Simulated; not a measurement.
TaC:
```
TaC
1.0
    3.02219     0.00000     0.00000
   -1.51109     2.61729     0.00000
    0.00000     0.00000     2.85974
Ta C
1 1
Direct
  0.00000   0.00000   0.00000
  0.33333   0.66667   0.50000
```

Relaxed with PBEsol. Special points in fractions of this cell's reciprocal vectors: Γ (0.000, 0.000, 0.000); M (0.500, 0.000, 0.000); K (0.333, 0.333, 0.000); A (0.000, 0.000, 0.500); L (0.500, 0.000, 0.500); H (0.333, 0.333, 0.500).

Problem. List the band energies nearest the Fermi level at these points for plane-wave PAW PBEsol.

Solution. In eV from the Fermi level; about four levels below and three above (degenerate sets whole), none deeper than 8.9 eV; points with the same levels are listed once.

```json
[
 {"k": "Γ", "below": "-2.69 -2.30 -2.30", "above": "1.06 5.07 5.07"},
 {"k": "M", "below": "-5.84 -2.14 -1.99", "above": "0.19 4.20 5.81"},
 {"k": "K", "below": "-5.21 -3.57 -1.87", "above": "2.05 2.49 2.92"},
 {"k": "A", "below": "-7.39 -0.97 -0.97", "above": "0.88 0.88 5.24 5.24"},
 {"k": "L", "below": "-5.16 -3.16 -3.09", "above": "1.14 5.84 7.20"},
 {"k": "H", "below": "-5.90 -4.23 -0.56", "above": "0.56 5.81 7.32"}
]
```

Space group P-6m2. The start of the workflow was typed in or built on a structure type; the Crystallography Open Database copy checked does not list it. It is not the phase usual at ambient conditions (space group No. 225). The cell was relaxed with PBEsol under the symmetry of its start; of distortions, only those at the zone centre were tested. The run is not spin-polarised. Spin–orbit coupling is left out wherever it is not named.

Potentials: the earlier of the program's two PAW sets. The files were generated under PBE; for other functionals the program regenerates the frozen cores, and for LDA and PBEsol the local potential too.
